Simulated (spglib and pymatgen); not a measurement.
Given:

```cif
data_CaGaSi
_chemical_formula_sum 'Ca1 Ga1 Si1'
_space_group_name_H-M_alt 'P 1'
_space_group_IT_number 1
_cell_length_a 4.10792
_cell_length_b 4.10792
_cell_length_c 4.40848
_cell_angle_alpha 90.000
_cell_angle_beta 90.000
_cell_angle_gamma 120.000
loop_
_space_group_symop_operation_xyz
  'x, y, z'
loop_
_atom_site_label
_atom_site_type_symbol
_atom_site_fract_x
_atom_site_fract_y
_atom_site_fract_z
_atom_site_occupancy
Ca1 Ca 0.66667 0.33333 0.00000 1
Ga1 Ga 0.00000 0.00000 0.50000 1
Si1 Si 0.33333 0.66667 0.50000 1
```

Task: Find the space group, the conventional cell and the occupied Wyckoff positions.

Result: Hexagonal, point group -6m2, Pearson symbol hP3; the primitive cell holds 3 atoms. Sites, in one of the equivalent choices of origin:

Space group P-6m2 (No. 187); a = 4.108 Å, b = 4.108 Å, c = 4.408 Å, α = 90.00°, β = 90.00°, γ = 120.00°

```json
[
 {"atom": "Ca", "site": "1e", "symmetry": "-6m2", "x": "0.6667", "y": "0.3333", "z": "0.0000"},
 {"atom": "Ga", "site": "1b", "symmetry": "-6m2", "x": "0.0000", "y": "0.0000", "z": "0.5000"},
 {"atom": "Si", "site": "1d", "symmetry": "-6m2", "x": "0.3333", "y": "0.6667", "z": "0.5000"}
]
```

The structure is the DFT-relaxed one (GGA, GGA+U or r2SCAN) of Materials Project entry mp-1227042. By spglib and pymatgen, symprec 0.01 Å.
